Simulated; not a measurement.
InAs:
```yaml
crystal:
  lattice:
    - [3.49612, 2.04815, 0.00000]
    - [-3.49612, 2.04815, 0.00000]
    - [-2.29324, 0.00000, 3.31865]
  atoms:
    - { symbol: In, position: [0.50000, 0.50000, 0.50000] }
    - { symbol: As, position: [0.00000, 0.00000, 0.00000] }
```

Relaxed with PBE. Special points in fractions of this cell's reciprocal vectors: Γ (0.000, 0.000, 0.000); C (0.377, 0.377, 0.000); C2 (-0.377, 0.623, 0.000); Y2 (-0.500, 0.500, 0.000); M2 (-0.500, 0.500, 0.500); D (-0.252, 0.748, 0.500); D2 (0.252, 0.252, 0.500); A (0.000, 0.000, 0.500); L2 (0.000, 0.500, 0.500); V2 (0.000, 0.500, 0.000).

Question: List the band energies nearest the Fermi level at these points for the unnamed program at the PBE level (PAW).

Answer: In eV from the Fermi level; about four levels below and three above (degenerate sets whole), none deeper than 8.9 eV; points with the same levels are listed once.

```csv
k,below,above
Γ,-0.60 -0.22 -0.16 -0.04,7.14 7.21 7.42
C,-5.02 -4.13 -1.46 -0.04,5.46 6.87 8.01
Y2,-4.65 -2.87 -2.27 -2.07,3.94 9.24 9.28
M2,-6.39,0.17 0.19 2.09
D,-4.68 -3.65 -3.64,2.24 4.13 6.87
A,-6.45,0.21 0.27 2.18
L2,-4.65 -2.87 -2.22 -2.13,3.94 9.23 9.26
V2,-6.49,0.25 0.30 2.23
```

Space group C2/m. The cell is a constructed one: a structure type filled with these elements, which relaxed to a slightly distorted rocksalt cell. Rocksalt is the type that InAs takes under pressure. It is not the phase usual at ambient conditions (space group No. 216). The cell lies within 0.08 Å of space group R-3m, and close to cubic rocksalt, so the lower symmetry, with the small splittings it causes among the levels just below the Fermi level at Γ, may be a remainder of the relaxation. The cell keeps a stress of up to 0.2 GPa. The cell was relaxed with PBE under the symmetry of its start; of distortions, only those at the zone centre were tested. Scalar-relativistic: spin–orbit coupling is off unless named, which matters more the heavier the elements.

Potentials: the later of the program's two PAW sets.
